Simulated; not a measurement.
## Stress against strain in NaTl

```yaml
crystal:
  lattice:
    - [0.00000, 3.73530, 3.73530]
    - [3.73530, 0.00000, 3.73530]
    - [3.73530, 3.73530, 0.00000]
  atoms:
    - { symbol: Na, position: [0.50000, 0.50000, 0.50000] }
    - { symbol: Na, position: [0.75000, 0.75000, 0.75000] }
    - { symbol: Tl, position: [0.00000, 0.00000, 0.00000] }
    - { symbol: Tl, position: [0.25000, 0.25000, 0.25000] }
```

Atoms are numbered in the order listed.

Conventional cell: a = 7.471 Å, b = 7.471 Å, c = 7.471 Å, α = 90.00°, β = 90.00°, γ = 90.00°. Around Na (atom 1) lie 4 Na at 3.23 Å and 4 Tl at 3.23 Å. Tl (atom 3) has 4 Na at 3.23 Å and 4 Tl at 3.23 Å as nearest neighbours.

Structure: COD 1541020, as refined from experiment and not relaxed.

No spin–orbit coupling, which matters for the heavy atoms here.

Method: DFT, PBEsol, all-electron LAPW, scalar-relativistic.

Sampling and basis: a Γ-centred 10×10×10 k mesh, Fermi–Dirac smearing of 0.05 eV, basis error target 1 meV/atom, no spin polarisation.

The strain is applied along the Cartesian axes of the cell as listed (the other components stay zero). Fractional coordinates are held (clamped ions).

σ is the change of stress from the unstrained cell, whose pressure is 0.10 GPa (positive in compression); in σ tension is positive, so slopes are stress–strain coefficients at that pressure. In a metal the k mesh adds noise.

Only quantities that a quadratic follows smoothly over the whole series are listed; rougher ones are left out.

```csv
εzz,σzz (GPa),σxx (GPa)
-0.0200,-0.59,-0.45
0.0000,0.00,0.00
0.0100,0.26,0.21
0.0200,0.49,0.40
```

Task: Fit the series and read off the stiffness at zero strain.

Result: Least-squares fits y = p0 + p1 x + p2 x² to the rows give σzz (GPa): p1 = 27, p2 = -130; σxx (GPa): p1 = 21.3, p2 = -66. So C11 = 27 GPa and C12 = 21 GPa, which gives B = (C11 + 2 C12)/3 = 23 GPa.

Task: One run, at εzz = -0.0100, is withheld. Predict its row.

Result: The fits give -0.28, -0.22; the run gave -0.28, -0.22.

Time and hardware: 5 timed runs behind this (inputs of 4 atoms) took 80 to 91 s of wall time each (median 81 s), on one thread of AMD EPYC 7R43 (Zen 3) or Arm Neoverse V1. Launch command: `dft run input.yaml --threads 1 --pin off --max-ram 4096MiB --backend cpu --events-out ev --progress --plain --runs-dir out`. The hosts were shared, and the program was a development build.
